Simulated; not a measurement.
A relaxed structure of InAs. Space group Fm-3m (No. 225), rock salt type. Calculation: PBEsol (plane waves to 420 eV, PAW, scalar-relativistic).

```xyz
2
Lattice="0.0000 2.8258 2.8258 2.8258 0.0000 2.8258 2.8258 2.8258 0.0000" Properties=species:S:1:pos:R:3 pbc="T T T"
In     2.8258     2.8258     2.8258
As     0.0000     0.0000     0.0000
```

- Volume per atom = 22.56 Å³
- Density = 6.98 g/cm³
- Band gap = no gap (metallic)
- Density of states at the Fermi level = about 0.55 states/eV/atom (0.05 eV Fermi–Dirac broadening, 14×14×14 k-mesh)
- Shortest distances = As–In 2.83 Å
- k-mesh = 14×14×14

Band energies at high-symmetry points (eV from the Fermi level; labels of this space group; no spin-orbit coupling), from −5 eV up to 3.0 eV:

| point | energies |
|---|---|
| Γ | -0.31 -0.20 -0.20 -0.20 |
| X | -2.90 -2.38 -2.38 |
| U | -4.45 -1.69 -0.09 |
| K | -4.45 -1.69 -0.09 |
| L | 0.24 0.24 2.13 |
| W | -4.91 -3.95 -3.95 2.41 |

No spin polarisation in the result.

The run could not lose the symmetry of its start; a randomly shaken copy of 4 atoms returns to this structure.

The relaxed structure has the type that InAs is known to take under pressure; here it was relaxed at zero pressure, from a generated start.
